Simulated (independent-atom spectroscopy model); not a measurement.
X-ray reflectivity of MoS₂ / Al / ZrO₂ / SiO₂

Calculated: specular X-ray reflectivity by Parratt recursion with Névot-Croce roughness and Henke factors; no beam divergence or background; θ is the grazing angle of incidence, not 2θ. Photon energy 8047.8 eV; layers from the top.

| layer | density (g/cm³) | thickness (nm) | roughness of its top (nm) |
| --- | --- | --- | --- |
| MoS₂ | 4.64 | 14.1 | 0.97 |
| Al | 2.59 | 37.4 | 0.67 |
| ZrO₂ | 5.28 | 8.85 | 0.31 |
| SiO₂ | 2.2 | substrate | 0.75 |

(θ (°), log₁₀ R): (0.070, -0.01), (0.090, -0.01), (0.110, -0.02), (0.130, -0.02), (0.150, -0.03), (0.170, -0.03), (0.190, -0.04), (0.210, -0.05), (0.230, -0.06), (0.250, -0.11), (0.270, -0.12), (0.290, -0.39), (0.310, -0.19), (0.330, -0.59), (0.350, -0.70), (0.370, -0.56), (0.390, -1.39), (0.410, -1.42), (0.430, -1.24), (0.450, -2.34), (0.470, -1.61), (0.490, -1.50), (0.510, -2.17), (0.530, -2.12), (0.550, -1.81), (0.570, -1.99), (0.590, -2.19), (0.610, -2.34), (0.630, -2.94), (0.650, -2.75), (0.670, -2.54), (0.690, -3.13), (0.710, -3.02), (0.730, -2.50), (0.750, -2.75), (0.770, -4.24), (0.790, -2.63), (0.810, -2.40), (0.830, -2.75), (0.850, -5.72), (0.870, -2.97), (0.890, -2.74), (0.910, -3.08), (0.930, -4.45), (0.950, -3.78), (0.970, -3.63), (0.990, -4.28), (1.010, -4.84), (1.030, -4.09), (1.050, -3.89)

The reflectivity stays below one half from 0.33° on. Away from its ends the grid shows 11 minima deeper than 0.02 in log₁₀ R, and log₁₀ R is -3.9 at 1.05°. Above the critical angle this step would barely resolve the fastest fringes.
